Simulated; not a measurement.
Input:

Input:
```yaml
crystal:
  lattice:
    - [-2.5154996979, 4.7000130543, 2.5633234124]
    - [2.5154996979, -4.7000130543, 2.5633234124]
    - [2.5154996979, 4.7000130543, -2.5633234124]
  atoms:
    - { symbol: Be, position: [0.25, 0.25, 0.0] }
    - { symbol: Be, position: [0.75, 0.75, 0.0] }
    - { symbol: Cl, position: [0.6160352756, 0.2834308006, 0.8994660762] }
    - { symbol: Cl, position: [0.3839647244, 0.7165691994, 0.1005339238] }
    - { symbol: Cl, position: [0.8839647244, 0.7834308006, 0.667395525] }
    - { symbol: Cl, position: [0.1160352756, 0.2165691994, 0.332604475] }
kpoints:
  mp_grid: { grid: [8, 8, 8] }
  band_path:
    path:
      - [[0.0, 0.0, 0.0], [0.5, -0.5, 0.5], [0.3216127612, -0.3216127612, 0.6783872388]]  # Γ-X-F_0
      - [[-0.3216127612, 0.3216127612, 0.3216127612], [0.0, 0.0, 0.0], [0.3243615937, 0.3243615937, -0.3243615937]]  # Σ_0-Γ-Λ_0
      - [[0.6756384063, -0.3243615937, 0.3243615937], [0.5, -0.5, 0.5]]  # G_0-X
      - [[0.0, 0.0, 0.0], [0.0, 0.5, 0.0], [0.25, 0.25, 0.25], [0.5, 0.0, 0.0], [0.0, 0.0, 0.0], [0.0, 0.0, 0.5], [0.25, 0.25, 0.25]]  # Γ-R-W-S-Γ-T-W
      - [VBM, CBM]
    npoints: 10
basis: { xc_grid: 2 }
hamiltonian:
  xc: lda
  pseudopotentials: { kind: paw }
scf:
  n_extra_bands: 12
  convergence: { dr2_threshold: 0.0000000001 }
  occupations: { method: fixed }
checkpoint: { write: static.run }
output:
  forces: true
  stress: true
  eigenvalues: true
  cutoff_correction: 700 eV
  dos:
    e_range: [-15.0, 12.0]
    de: 0.05
    nscf_kmesh: { grid: [12, 12, 12] }
    projected: { site_lists: { cell: [Be, Cl] } }
```

Output (shortened):

```
Pseudopotential: Be, paw, valence charge 2
Pseudopotential: Cl, paw, valence charge 7
Functional definition: SPW92
Crystal: 6 atoms, lattice volume = 121.223 Å³
Basis set: ecut = 420 eV, 2371 PW (Γ), exchange–correlation on 80×80×80 points (8 copies of the dense FFT grid, shifted against one another)
Bands: 28, of which v1, the nominal top of the filled ones, is band 16 counted from 1 (15 counted from 0)
Symmetry: 8 space group operations
Space group: Ibam (ITA 72), of the structure as read, at distance tolerance 4.9e-5 Å
k-points: 95 of 512
SCF iter   1: F=—  HF=-4361.165160 eV  |F-HF|=—  |Δ(HF+E_count)|=         —  Δρ=5.48e-3  dr2=2.75e-2  ethr=1.77e-3  ⟨swp⟩=5.3  Hψ=11917  notcnv=0  defer=846
preconditioner: auto → none
SCF iter   2: F=—  HF=-4361.156394 eV  |F-HF|=—  |Δ(HF+E_count)|=   8.77e-3  Δρ=2.61e-3  dr2=4.38e-3  ethr=8.60e-5  ⟨swp⟩=2.8  Hψ=4717  notcnv=0  defer=950
SCF iter   3: F=—  HF=-4361.155406 eV  |F-HF|=—  |Δ(HF+E_count)|=   9.88e-4  Δρ=5.35e-4  dr2=7.66e-4  ethr=1.37e-5  ⟨swp⟩=2.4  Hψ=3452  notcnv=0  defer=950
SCF iter   4: F=—  HF=-4361.155182 eV  |F-HF|=—  |Δ(HF+E_count)|=   2.23e-4  Δρ=1.94e-4  dr2=5.93e-5  ethr=2.39e-6  ⟨swp⟩=2.0  Hψ=3399  notcnv=0  defer=950
SCF iter   5: F=—  HF=-4361.155165 eV  |F-HF|=—  |Δ(HF+E_count)|=   1.71e-5  Δρ=2.59e-5  dr2=4.32e-7  ethr=1.85e-7  ⟨swp⟩=2.1  Hψ=3220  notcnv=0  defer=737
SCF iter   6: F=—  HF=-4361.155164 eV  |F-HF|=—  |Δ(HF+E_count)|=   8.09e-7  Δρ=6.57e-6  dr2=4.01e-8  ethr=1.35e-9  ⟨swp⟩=2.5  Hψ=3647  notcnv=0  defer=573
SCF iter   7: F=—  HF=-4361.155164 eV  |F-HF|=—  |Δ(HF+E_count)|=   7.35e-9  Δρ=1.59e-6  dr2=6.16e-9  ethr=1.25e-10  ⟨swp⟩=2.2  Hψ=3211  notcnv=0  defer=573
SCF iter   8: F=-4361.155164 eV  HF=-4361.155164 eV  |F-HF|=2.36e-11  |Δ(HF+E_count)|=   1.81e-9  Δρ=1.64e-7  dr2=3.35e-11  ethr=1.00e-12  ⟨swp⟩=10.5  Hψ=18183  notcnv=0
SCF 1 converged in 8 iterations: F = -4361.155164 eV  dr2 = 3.35e-11
NSCF: frozen V_eff on 46 k-points
NSCF: frozen V_eff on 46 k-points
NSCF: frozen V_eff on 46 k-points
NSCF: frozen V_eff on 46 k-points
NSCF: frozen V_eff on 9 k-points
NSCF: frozen V_eff on 7 k-points
NSCF: frozen V_eff on 10 k-points
NSCF: frozen V_eff on 8 k-points
NSCF: frozen V_eff on 14 k-points
NSCF: frozen V_eff on 2 k-points
NSCF: frozen V_eff on 6 k-points
NSCF: frozen V_eff on 125 k-points
NSCF: frozen V_eff on 280 k-points
SCF converged after 8 iterations
Free energy (F): -4361.155164 eV
Harris-Foulkes:  -4361.155164 eV  (|F-HF|=2.36e-11)
Internal energy: -4361.155164 eV  (E = F + TS)
E sigma→0 (E₀):  -4361.155164 eV
Estimated correction to a cutoff of 700 eV: -0.002187 eV
Fermi energy:    1.137656 eV
--- Per-component energies (eV) ---
  E_band       = -120.888165
  E_kinetic    = 686.034165
  E_local      = -1074.127933  (includes V_loc(G=0)·N_el)
  E_nonlocal   = 130.696802
  E_hartree    = 329.399535
  E_xc         = -462.049620
  E_vxc        = -526.452164  (∫ρ·V_xc dr)
  E_paw        = -2611.223319  (= ΣΔE_a)
  E_vpaw       = 4.161415  (= ΣTr[D̂ρ^β])
  E_aug_tail   = 0.000392  (compensation charges beyond the density's cutoff)
  E_ewald      = -1360.707727
  E_core_change = 0.822541  (= ΣΔE_core)
  E_smearing   =  0.000000  (= −TS)
  E_closure    = 0.000000  (closes the sum)
  Σ components = -4361.155164   (vs F -4361.155164, Δ=0.00e0)
  [band-id]    e_kinetic+e_local+e_nonlocal+2·e_hartree+e_vxc+e_vpaw+e_augmentation_tail = -120.888253   (vs E_band -120.888165, Δ=-8.86e-5)
--- Forces (eV/Å), atoms counted from 1 ---
  atom   1  Be     0.00000000     0.00000000     0.00000000
  atom   2  Be     0.00000000     0.00000000     0.00000000
  atom   3  Cl     0.00034788    -0.00012154     0.00000000
  atom   4  Cl    -0.00034788     0.00012154     0.00000000
  atom   5  Cl     0.00034788     0.00012154     0.00000000
  atom   6  Cl    -0.00034788    -0.00012154     0.00000000
  max |Σ_I F_I| component: 1.73e-18 eV/Å
--- Stress (GPa, compression-positive) ---
       -0.003981       0.000000       0.000000
        0.000000       0.000261       0.000000
        0.000000       0.000000      -0.002986
  P = ⅓ Tr σ = -0.0022 GPa (-0.022 kbar)
--- Band table (eV; the first three rows and the last of 95) ---
  k-point 0: bands = ["-13.3828", "-12.3083", "-12.0454", "-11.9768", "-2.9317", "-2.6020", "-2.5001", "-1.6777", "-1.2065", "-1.0610", "-0.9010", "-0.7482", "0.5222", "0.5783", "0.9417", "0.9621", "7.1084", "7.5268", "9.1292", "9.1415", "9.8482", "10.1987", …
  k-point 1: bands = ["-13.3495", "-12.3121", "-12.0685", "-11.9955", "-2.8988", "-2.6058", "-2.5491", "-1.6148", "-1.2450", "-1.0611", "-1.0364", "-0.4627", "0.4774", "0.6232", "0.7159", "0.9605", "7.3041", "7.7982", "9.0461", "9.2955", "9.7291", "10.1552", …
  k-point 2: bands = ["-13.2605", "-12.3189", "-12.1411", "-12.0349", "-2.8279", "-2.6220", "-2.6049", "-1.5056", "-1.2910", "-1.1677", "-0.9126", "-0.1202", "0.1628", "0.3559", "0.7076", "0.9946", "7.8430", "8.4046", "8.8490", "9.5680", "9.6885", "10.0299", …
  k-point 94: bands = ["-13.1083", "-12.3449", "-12.3371", "-12.0452", "-3.0201", "-2.6474", "-2.1887", "-1.0473", "-0.9548", "-0.6492", "-0.6278", "-0.4935", "-0.2693", "0.1772", "0.4571", "0.7823", "7.3461", "7.9046", "8.4105", "8.5938", "9.3837", "9.8953", …
```

Cost: around 120 core-seconds (rough) on shared cores.

The workflow started from a Materials Project entry (that database holds measured and hypothetical structures alike); the Crystallography Open Database files this formula in space group No. 72, but the cells were not matched. Whether it is the stable phase at ambient conditions was not checked. The cell was relaxed with LDA under the symmetry of its start; whether a distortion lowers the energy is not shown. A crystal of weakly bound chains computed without a dispersion correction: the cell and the soft elastic constants depend strongly on that.

Potentials: the later of the program's two PAW sets.

The program is a plane-wave DFT code.
